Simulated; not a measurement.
A: Te (trigonal-Te type, space group P3_121), a = b = 4.624 Å, c = 5.903 Å, α = β = 90.00°, γ = 120.00°
B: La (dhcp type, space group P6_3/mmc), a = b = 3.7856 Å, c = 12.0327 Å, α = β = 90.00°, γ = 120.00°
C: MoGe2 (space group I4/mmm), a = 3.3188 Å, b = 3.3188 Å, c = 8.1931 Å, α = 90.00°, β = 90.00°, γ = 90.00°
D: MgH$_{2}$ (rutile), a = b = 4.484 Å, c = 2.997 Å, α = β = γ = 90.00°

Scan: energy over volume and axial ratio (atoms clamped). All come from one method, each on a k mesh of its own. All were relaxed with their symmetry unable to fall. La is run without spin polarisation. MoGe2 is run without spin polarisation. Spin-orbit coupling is left out. This structure of MoGe2 comes from the Materials Project and wasn't matched to a measured cell, so whether it has been observed is unchecked.

Task: Rank these by modulus against c/a change at fixed volume, (3/4V)·∂²E/∂(ln c/a)² (fitted) (highest first), as r2SCAN (plane waves to 500 eV, PAW, scalar-relativistic) gives it.

Result: C (147 GPa), D (48 GPa), B (20 GPa), A (13 GPa)

(A scan under strain: stresses follow from slopes of the energy per volume, elastic moduli from its curvatures.)
